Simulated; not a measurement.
Crystals of one structure type (wurtzite), relaxed and computed with PBEsol (plane waves, PAW); HSE06 gaps on those cells.

```json
[
 {"crystal": "BN", "a (Å)": "2.541", "V (Å³/atom)": "5.88", "Θ_D (K)": "1900", "ΔH_f (eV/atom)": "-1.33", "B₀ by P(V) fit (GPa)": "385", "HSE06 gap (eV)": "6.52"},
 {"crystal": "GaN", "a (Å)": "___", "V (Å³/atom)": "___", "Θ_D (K)": "___", "ΔH_f (eV/atom)": "___", "B₀ by P(V) fit (GPa)": "___", "HSE06 gap (eV)": "___"},
 {"crystal": "GaP", "a (Å)": "3.833", "V (Å³/atom)": "20.10", "Θ_D (K)": "431", "ΔH_f (eV/atom)": "-0.40", "B₀ by P(V) fit (GPa)": "84.5", "HSE06 gap (eV)": "2.19"},
 {"crystal": "GaAs", "a (Å)": "3.988", "V (Å³/atom)": "22.64", "Θ_D (K)": "331", "ΔH_f (eV/atom)": "-0.31", "B₀ by P(V) fit (GPa)": "68.7", "HSE06 gap (eV)": "1.40"}
]
```

**Question.** Fill in the missing entries.

**Answer.** 
- GaN, a (Å): 3.183
- GaN, V (Å³/atom): 11.37
- GaN, Θ_D (K): 616
- GaN, ΔH_f (eV/atom): -0.58
- GaN, B₀ by P(V) fit (GPa): 188
- GaN, HSE06 gap (eV): 3.19

Not the usual ambient phase: GaP, wurtzite; GaAs, wurtzite. All cells were relaxed under the symmetry of their starts (and spin orders); stability against distortions was not tested throughout. Scalar-relativistic: spin–orbit coupling is off unless named, which matters more the heavier the elements.

Potentials: the later of the program's two PAW sets.

Formation energies count from the lowest solids of the elements computed at the same level, not from gases.
